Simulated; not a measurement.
With r²SCAN+D4 (plane waves, PAW), Hg in the body-centred tetragonal structure (I4/mmm) relaxes to a = 3.621 Å, c = 3.917 Å. Hg has 8 nearest neighbours from 3.22 Å (cubic).

Electronic character: metallic (no gap).

The first step of the workflow began from a Materials Project structure, measured or hypothetical; the Crystallography Open Database copy checked does not list it. It is not the usual solid phase (space group No. 166). Symmetry was held in the r²SCAN+D4 relaxation; its stability against distortions is not shown here. The substance is a gas or liquid at ambient conditions. The pairwise dispersion correction was not fitted to metals. Axis ratios of metals converge slowly with the k-mesh, so a and c are less sure than the volume. Spin–orbit coupling is left out wherever it is not named.

Potentials: the later of the program's two PAW sets.
